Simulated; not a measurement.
Here is the system:

Co3C:
```
Co3C
1.0
    0.00000     2.65562     2.65562
    2.65562     0.00000     2.65562
    2.65562     2.65562     0.00000
C Co
1 3
Cartesian
  0.00000   0.00000   0.00000
  2.65562   2.65562   2.65562
  1.32781   1.32781   1.32781
  3.98342   3.98342   3.98342
```
The run is spin-polarised.

This is the r²SCAN-relaxed structure.

Q: All from plane-wave PAW r²SCAN, unless another level is named. Predict the magnetic order.

A: ferromagnetic.

Space group Fm-3m. The cell is a constructed one: a structure type filled with these elements; neither database checked (COD, Materials Project) lists it. Whether it is the stable phase at ambient conditions was not checked. The r²SCAN relaxation kept the symmetry of its start; its stability against distortions is not shown here. Magnetic state: ferromagnetic, chosen from 3 collinear starts compared on coarse meshes (ties went to the first, and starts can fall back to one state), not a proven ground state. Other orbital occupations within this spin state were not tried. For itinerant 3d metals, meta-GGAs of the SCAN family and hybrids are commonly reported to give too large moments.

Potentials: the earlier of the program's two PAW sets. The files were generated under PBE; for other functionals the program regenerates the frozen cores, and for LDA and PBEsol the local potential too.
